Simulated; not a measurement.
## K₃GaCl₆: frozen normal mode

All numbers below come from an electronic-structure code, DFT PBE, scalar-relativistic, plane waves, PAW. Cutoff 420 eV, Γ-centred 4×4×4 k-points, Gaussian smearing of 0.05 eV. No spin polarisation. Energies are free energies at this smearing, counted from the undisturbed cell; pressure is positive in compression.

The undisturbed cell (relaxed at this level; it needn't be the usual structure):

```yaml
crystal:
  lattice:
    - [0.00000, 5.34418, 5.34418]
    - [5.34418, 0.00000, 5.34418]
    - [5.34418, 5.34418, 0.00000]
  atoms:
    - { symbol: K, position: [0.75000, 0.75000, 0.75000] }
    - { symbol: K, position: [0.25000, 0.25000, 0.25000] }
    - { symbol: K, position: [0.50000, 0.50000, 0.50000] }
    - { symbol: Ga, position: [0.00000, 0.00000, 0.00000] }
    - { symbol: Cl, position: [0.77650, 0.22350, 0.22350] }
    - { symbol: Cl, position: [0.22350, 0.22350, 0.77650] }
    - { symbol: Cl, position: [0.22350, 0.77650, 0.77650] }
    - { symbol: Cl, position: [0.22350, 0.77650, 0.22350] }
    - { symbol: Cl, position: [0.77650, 0.22350, 0.77650] }
    - { symbol: Cl, position: [0.77650, 0.77650, 0.22350] }
```

A zone-centre mode of this cell is frozen in: each atom moves by x times its row below, so x is the largest displacement.
```
atom ux uy uz
  K1   0.000   0.000  0.000
  K2   0.000   0.000  0.000
  K3   0.000   0.000  0.000
 Ga4   0.000   0.000  0.000
 Cl5   0.000  -1.000  0.000
 Cl6   0.000   0.000  0.000
 Cl7   0.000   1.000  0.000
 Cl8   1.000   0.000  0.000
 Cl9  -1.000   0.000  0.000
Cl10   0.000   0.000  0.000
```

x (Å), ΔE (meV/cell) and a bar:
```
  -0.2600      -58.7
  -0.1300      -15.8 ######################
   0.0000        0.0 ##############################
   0.0325       -1.0 #############################
   0.0650       -4.0 ############################
   0.0975       -9.0 #########################
   0.1625      -24.3 ##################
   0.1950      -34.5 ############
   0.2275      -46.0 ######
```

By symmetry 0.2600 repeats -0.2600, -0.1950 repeats 0.1950, 0.1300 repeats -0.1300, -0.0650 repeats 0.0650 in energy, with the opposite slope along the path. All sampled points lie below the start, which is a maximum along this line.

Cost: 9 runs of about 1.7 core-minutes in all, on Arm Neoverse V2 (shared hosts).